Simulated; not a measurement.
Polymorphs of RbBr, each relaxed with the unnamed program at the PBE level (PAW):

A: CsCl type (Pm-3m)
a = b = c = 4.197 Å, α = β = γ = 90.00°

| atom | site | symmetry | x | y | z |
|---|---|---|---|---|---|
| Rb | 1a | m-3m | 0.0000 | 0.0000 | 0.0000 |
| Br | 1b | m-3m | 0.5000 | 0.5000 | 0.5000 |

B: rock salt (Fm-3m)
a = 7.018 Å, b = 7.018 Å, c = 7.018 Å, α = 90.00°, β = 90.00°, γ = 90.00°

```
atom  site  symmetry       x       y       z
----  ----  --------  ------  ------  ------
Rb      4a      m-3m  0.0000  0.0000  0.0000
Br      4b      m-3m  0.5000  0.5000  0.5000
```

Q: Rank these by energy per atom at 0 K (lowest first), as PBE gives it.

A: B (+0 meV/atom), A (+55 meV/atom)

Q: Give each one's gap.

A: A 3.92 eV; B 4.19 eV.

Standing as an ambient phase not checked: A. All cells were relaxed under the symmetry of their starts (and spin orders); stability against distortions was not tested throughout. Scalar-relativistic: spin–orbit coupling is off unless named, which matters more the heavier the elements.

Energies hold the estimated change up to a 700 eV cutoff; steps of a few meV lie near the error of the meshes.

Potentials: the later of the program's two PAW sets.
